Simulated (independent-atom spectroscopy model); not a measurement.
# BaEuFe₂O₅: calculated X-ray and electron spectroscopy data

Density 6.496 g/cm³ (from a DFT-relaxed cell); formula mass 481 g/mol; mass fractions Ba 28.6 %, Eu 31.6 %, Fe 23.2 %, O 16.6 %.

**Photoelectron survey.** Simulated without chemical shifts from Dirac-Slater cross sections, dipole angular factors and TPP-2M paths; analyser transmission is flat. The TPP-2M gap parameter is set to 0, which shortens the paths if the solid is an insulator. At this photon energy non-dipole terms are ignored and TPP-2M is extrapolated. Listed are full shells bound by more than 14 eV, with kinetic energy above 150 eV and area above 1 % of the strongest (a doublet is listed only if both partners pass the cuts on binding and kinetic energy, and then whole if its stronger partner passes 1 %); Auger lines and the 2s levels of N, O and F are left out, and shallow levels are bands in real solids.

Conditions: photon energy 9251.7 eV, 45° between source and analyser.

```csv
binding energy (eV),assignment,relative intensity
22.0,Eu 5p,2.3
32.0,Eu 5s,1.1
52.7,Fe 3p,2.2
89.9,Ba 4d5/2,1.9
91.3,Fe 3s,3.3
92.6,Ba 4d3/2,1.4
127.7,Eu 4d5/2,4.3
133.0,Eu 4d3/2,3.2
178.6,Ba 4p3/2,6.3
192.0,Ba 4p1/2,3.8
253.5,Ba 4s,4.6
257.0,Eu 4p3/2,10.3
284.0,Eu 4p1/2,6.2
360.0,Eu 4s,6.5
532.0,O 1s,8.0
706.8,Fe 2p3/2,10.2
719.9,Fe 2p1/2,5.5
780.5,Ba 3d5/2,9.8
795.7,Ba 3d3/2,7.1
844.6,Fe 2s,21.5
1063.0,Ba 3p3/2,28.3
1127.5,Eu 3d5/2,20.1
1137.0,Ba 3p1/2,16.6
1158.6,Eu 3d3/2,14.8
1293.0,Ba 3s,17.8
1481.0,Eu 3p3/2,42.8
1614.0,Eu 3p1/2,25.2
1800.0,Eu 3s,23.1
5247.0,Ba 2p3/2,97.9
5624.0,Ba 2p1/2,54.2
5989.0,Ba 2s,39.0
6977.0,Eu 2p3/2,100.0
7112.0,Fe 1s,96.7
7617.0,Eu 2p1/2,46.8
8052.0,Eu 2s,21.9
```

**X-ray optical constants.** Computed refractive index n = 1 − δ + iβ (Henke tables, independent atoms, no near-edge structure). The attenuation length counts photoabsorption alone, and no critical angle is given where β exceeds 0.3 δ.

```
hν (eV)          δ          β  attenuation length (μm)  critical angle (°)
   53.8  7.590e-02  7.451e-02                   0.0246                   –
    661  1.353e-03  5.020e-04                    0.297                   –
 1253.6  5.827e-04  3.199e-04                    0.246                   –
   1740  3.566e-04  1.120e-04                    0.506                   –
   2320  2.096e-04  4.289e-05                    0.992                1.17
 2984.3  1.274e-04  1.786e-05                     1.85               0.915
12398.4  7.719e-06  5.225e-07                     15.2               0.225
22162.9  2.406e-06  5.890e-08                     75.6               0.126
```

The total electron density is 1.72 per Å³.

**Electron-excited X-ray lines.** Line intensities are computed for a thin foil, without absorption or detector efficiency. Only a fixed set of main lines is modelled (Kα, Kβ; from Sc Lℓ, Lη, Lα, Lβ1-4,6,15, Lγ1-3; from Gd Mα and Mβ, which are rough), and Siegbahn partners within 80 eV are merged at their weighted mean. Lines under 0.5 % are left out.

Conditions: 100 keV beam, spectrum up to 40 keV.

```
energy (keV)  assignment  relative intensity
       0.525     O Kα1,2               100.0
       0.615       Fe Lℓ                 6.1
       0.628       Fe Lη                 1.6
       0.704    Fe Lα1,2                57.7
       0.718      Fe Lβ1                16.5
       0.792    Fe Lβ3,4                 3.3
       3.954       Ba Lℓ                 1.3
       4.465    Ba Lα1,2                32.4
       4.827      Ba Lβ1                14.4
       4.897    Ba Lβ3,4                 5.6
       5.157   Ba Lβ2,15                 5.1
       5.177       Eu Lℓ                 1.3
       5.531      Ba Lγ1                 2.3
       5.804    Ba Lγ2,3                 1.3
       5.843    Eu Lα1,2                32.6
       6.400    Fe Kα1,2                69.6
       6.438      Eu Lβ4                 2.1
       6.457      Eu Lβ1                14.4
       6.571      Eu Lβ3                 3.1
       6.844   Eu Lβ2,15                 5.5
       7.058    Fe Kβ1,3                 9.4
       7.484      Eu Lγ1                 2.5
       7.784    Eu Lγ2,3                 1.3
      31.817      Ba Kα2                 1.5
      32.194      Ba Kα1                 2.8
      36.353    Ba Kβ1,3                0.81
```
